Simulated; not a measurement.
TaAl (rock salt, Fm-3m) at seven volumes, plane-wave PAW PBEsol, scaled uniformly. One row is withheld.

```
V (Å³/atom)  P (GPa)
-----------  -------
16.283         14.83
16.820          9.13
17.357          4.24
17.894          0.02
18.431         -3.62
18.968         -6.75
19.504             ?
```

Fit the shown pressures and predict the withheld one.

P = (3/2)B₀(x^(7/2) − x^(5/2))[1 + (3/4)(B′ − 4)(x − 1)] with x = (V₀/V)^(2/3). Least squares on the six rows gives V₀ = 17.897 Å³/atom, B₀ = 130 GPa, B′ = 3.94. At V = 19.504, x = 0.9443 and P = -9.44 GPa. The run itself gave -9.45 GPa.

The start of the workflow was typed in or built on a structure type; neither database checked (COD, Materials Project) lists it. Whether it is the stable phase at ambient conditions was not checked. The PBEsol relaxation kept the symmetry of its start. At this level the phase is mechanically unstable. The run is not spin-polarised. Its formation energy is positive at this level, so the cell may be metastable or incomplete. Scalar-relativistic: spin–orbit coupling is off unless named, which matters more the heavier the elements.

Potentials: the earlier of the program's two PAW sets. The files were generated under PBE; for other functionals the program regenerates the frozen cores, and for LDA and PBEsol the local potential too.
